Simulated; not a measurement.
A run. Input:

Input:
```yaml
crystal:
  lattice:
    - [3.55953, -2.32998, 0.0]
    - [3.55953, 2.32998, 0.0]
    - [0.0, 0.0, 9.7956]
  atoms:
    - { symbol: I, position: [0.84515, 0.15485, 0.1175] }
    - { symbol: I, position: [0.15485, 0.84515, 0.8825] }
    - { symbol: I, position: [0.34515, 0.65485, 0.3825] }
    - { symbol: I, position: [0.65485, 0.34515, 0.6175] }
kpoints:
  mp_grid: { grid: [6, 6, 3] }
basis: { xc_grid: 2 }
hamiltonian:
  xc: pbe
  dispersion: d3bj
  pseudopotentials: { paw: { folder: ./paw }, kind: paw }
scf:
  occupations: { method: gaussian, width: 0.05 }
relax:
  f_tol: 0.02
  max_steps: 150
  cell: {}
output: { eigenvalues: true }
```

Output (shortened):

```
Pseudopotential: I, paw, valence charge 17
Functional definition: PBE
Crystal: 4 atoms, lattice volume = 162.482 Å³
Basis set: ecut = 420 eV, 3161 PW (Γ), exchange–correlation on 60×60×144 points (8 copies of the dense FFT grid, shifted against one another)
Bands: 41, of which v1, the nominal top of the filled ones, is band 34 counted from 1 (33 counted from 0)
Symmetry: 8 space group operations
Space group: Cmce (ITA 64), of the structure as read, at distance tolerance 5.5e-5 Å
k-points: 26 of 108
SCF 1 converged in 8 iterations: F = -30053.139287 eV  dr2 = 1.19e-8
relax step   1: F+E_penalty+E_count = -30053.13928713 eV  Δ(F+E_penalty+E_count) = +0.000e0 eV  max|allowed force component| = 5.127e-1 eV/Å  Δτ_max = 0.0000 Å  P = +0.351 GPa  Ω = 162.482 Å³  (8 SCF iters, dr2 threshold 1.00e-7 eV, accepted)
Crystal: 4 atoms, lattice volume = 157.330 Å³
Basis set: ecut = 420 eV, 3085 PW (Γ), exchange–correlation on 60×60×144 points (8 copies of the dense FFT grid, shifted against one another)
SCF 2 converged in 6 iterations: F = -30053.197759 eV  dr2 = 4.36e-8
relax step   2: F+E_penalty+E_count = -30053.19775934 eV  Δ(F+E_penalty+E_count) = -5.847e-2 eV  max|allowed force component| = 1.589e-1 eV/Å  Δτ_max = 0.0754 Å  P = +0.612 GPa  Ω = 157.330 Å³  energy of the carried Pulay correction = +4.320e-4 eV  (6 SCF …
Crystal: 4 atoms, lattice volume = 158.918 Å³
Basis set: ecut = 420 eV, 3119 PW (Γ), exchange–correlation on 60×60×144 points (8 copies of the dense FFT grid, shifted against one another)
SCF 3 converged in 5 iterations: F = -30053.218495 eV  dr2 = 3.38e-7
relax step   3: F+E_penalty+E_count = -30053.21849547 eV  Δ(F+E_penalty+E_count) = -2.074e-2 eV  max|allowed force component| = 7.775e-2 eV/Å  Δτ_max = 0.0745 Å  P = -0.366 GPa  Ω = 158.918 Å³  energy of the carried Pulay correction = +2.974e-4 eV  (5 SCF …
Crystal: 4 atoms, lattice volume = 158.306 Å³
Basis set: ecut = 420 eV, 3103 PW (Γ), exchange–correlation on 60×60×144 points (8 copies of the dense FFT grid, shifted against one another)
SCF 4 converged in 4 iterations: F = -30053.224261 eV  dr2 = 1.84e-7
relax step   4: F+E_penalty+E_count = -30053.22426108 eV  Δ(F+E_penalty+E_count) = -5.766e-3 eV  max|allowed force component| = 6.782e-3 eV/Å  Δτ_max = 0.0093 Å  P = +0.031 GPa  Ω = 158.306 Å³  energy of the carried Pulay correction = +3.492e-4 eV  (4 SCF …
Crystal: 4 atoms, lattice volume = 158.840 Å³
Basis set: ecut = 420 eV, 3107 PW (Γ), exchange–correlation on 60×60×144 points (8 copies of the dense FFT grid, shifted against one another)
SCF 5 converged in 5 iterations: F = -30053.224628 eV  dr2 = 1.66e-9
relax step   5: F+E_penalty+E_count = -30053.22462834 eV  Δ(F+E_penalty+E_count) = -3.673e-4 eV  max|allowed force component| = 5.303e-4 eV/Å  Δτ_max = 0.0027 Å  P = +0.025 GPa  Ω = 158.840 Å³  energy of the carried Pulay correction = +3.040e-4 eV  (5 SCF …
Crystal: 4 atoms, lattice volume = 159.363 Å³
Basis set: ecut = 420 eV, 3127 PW (Γ), exchange–correlation on 60×60×144 points (8 copies of the dense FFT grid, shifted against one another)
SCF 6 converged in 5 iterations: F = -30053.224883 eV  dr2 = 1.84e-9
relax step   6: F+E_penalty+E_count = -30053.22488254 eV  Δ(F+E_penalty+E_count) = -2.542e-4 eV  max|allowed force component| = 5.625e-4 eV/Å  Δτ_max = 0.0014 Å  P = +0.001 GPa  Ω = 159.363 Å³  energy of the carried Pulay correction = +2.599e-4 eV  (5 SCF …
Crystal: 4 atoms, lattice volume = 159.151 Å³
SCF 7 converged in 5 iterations: F = -30053.225069 eV  dr2 = 1.30e-9
relax step   7: F+E_penalty+E_count = -30053.22506946 eV  Δ(F+E_penalty+E_count) = -1.869e-4 eV  max|allowed force component| = 5.433e-4 eV/Å  Δτ_max = 0.0025 Å  P = +0.000 GPa  Ω = 159.151 Å³  energy of the carried Pulay correction = +2.777e-4 eV  (5 SCF …
Crystal: 4 atoms, lattice volume = 159.151 Å³
SCF 8 converged in 5 iterations: F = -30053.224689 eV  dr2 = 1.86e-11
relax step   8: F+E_penalty+E_count = -30053.22468900 eV  Δ(F+E_penalty+E_count) = +3.805e-4 eV  max|allowed force component| = 5.695e-4 eV/Å  Δτ_max = 0.0000 Å  P = -0.001 GPa  Ω = 159.151 Å³  stress off target by 7.70e-3 GPa  SCF on the basis re-selected at …
SCF converged after 5 iterations
Stability not checked: this state was not tested for a lower state beside it, because too few of the mixer's solves of this state at the end of the SCF gave a …
Free energy (F): -30053.224689 eV
Harris-Foulkes:  -30053.224689 eV  (|F-HF|=5.09e-11)
Internal energy: -30053.224689 eV  (E = F + TS)
E sigma→0 (E₀):  -30053.224689 eV
Fermi energy:    6.288666 eV
--- Per-component energies (eV) ---
  E_band       = -1532.830349
  E_kinetic    = 635.451370
  E_local      = -8566.048251  (includes V_loc(G=0)·N_el)
  E_nonlocal   = 452.038172
  E_hartree    = 3842.352017
  E_xc         = -432.648605
  E_vxc        = -445.140695  (∫ρ·V_xc dr)
  E_paw        = -19123.314318  (= ΣΔE_a)
  E_vpaw       = -1293.825337  (= ΣTr[D̂ρ^β])
  E_aug_tail   = -0.009884  (compensation charges beyond the density's cutoff)
  E_ewald      = -6859.739129
  E_disp       = -1.306061  (pairwise vdW)
  E_smearing   =  0.000000  (= −TS)
  E_closure    =  0.000000  (closes the sum)
  Σ components = -30053.224689   (vs F -30053.224689, Δ=0.00e0)
--- Forces (eV/Å), atoms counted from 1 ---
  atom   1  I      0.00000000     0.00056952    -0.00043974
  atom   2  I      0.00000000    -0.00056952     0.00043974
  atom   3  I      0.00000000     0.00056952     0.00043974
  atom   4  I      0.00000000    -0.00056952    -0.00043974
  max |Σ_I F_I| component: 6.94e-18 eV/Å
--- Stress (GPa, compression-positive) ---
       -0.000829       0.000000       0.000000
        0.000000      -0.007700       0.000000
        0.000000       0.000000       0.005884
  P = ⅓ Tr σ = -0.0009 GPa (-0.009 kbar)
--- Band table (eV; the first three rows and the last of 26) ---
  k-point 0: bands = ["-39.1412", "-39.1326", "-39.0750", "-39.0671", "-39.0609", "-39.0543", "-39.0429", "-39.0374", "-38.9738", "-38.9729", "-38.9561", "-38.9552", "-38.7374", "-38.7368", "-38.7362", "-38.7355", "-38.7331", "-38.7310", "-38.7296", …
  k-point 1: bands = ["-39.1392", "-39.1350", "-39.0727", "-39.0688", "-39.0597", "-39.0566", "-39.0410", "-39.0384", "-38.9736", "-38.9732", "-38.9558", "-38.9554", "-38.7373", "-38.7370", "-38.7359", "-38.7356", "-38.7328", "-38.7319", "-38.7287", …
  k-point 2: bands = ["-39.1405", "-39.1331", "-39.0745", "-39.0677", "-39.0605", "-39.0548", "-39.0425", "-39.0378", "-38.9737", "-38.9730", "-38.9560", "-38.9552", "-38.7374", "-38.7368", "-38.7360", "-38.7354", "-38.7328", "-38.7309", "-38.7296", …
  k-point 25: bands = ["-39.1392", "-39.1350", "-39.0726", "-39.0687", "-39.0598", "-39.0566", "-39.0410", "-39.0384", "-38.9737", "-38.9731", "-38.9558", "-38.9552", "-38.7369", "-38.7367", "-38.7357", "-38.7354", "-38.7326", "-38.7317", "-38.7286", …
--- Relaxed structure (7 steps of the walk, 7 accepted, 1 SCFs on fresh bases) ---
  F+E_penalty+E_count = -30053.22468900 eV   max|allowed force component| = 5.695e-4 eV/Å   (the final SCF, on the basis selected at the relaxed cell)
  cell:  # Å, volume = 159.1514 Å³
    - [3.670457238477667, -2.24937182616869, 0.0]
    - [3.670457238477667, 2.24937182616869, 0.0]
    - [0.0, 0.0, 9.638271588624834]
  atoms:
    - { symbol: I, position: [0.8292366592227971, 0.1707633407772028, 0.12242159961073278] }
    - { symbol: I, position: [0.1707633407772028, 0.8292366592227971, 0.8775784003892668] }
    - { symbol: I, position: [0.3292366592227972, 0.6707633407772028, 0.37757840038926704] }
    - { symbol: I, position: [0.6707633407772028, 0.3292366592227972, 0.6224215996107326] }
```

Cost: around 60 core-seconds (rough) on shared cores.

The cell was relaxed with PBE+D3(BJ) under the symmetry of its start. Scalar-relativistic: spin–orbit coupling is off unless named, which matters more the heavier the elements.

Potentials: the earlier of the program's two PAW sets.

The program is a plane-wave DFT code.
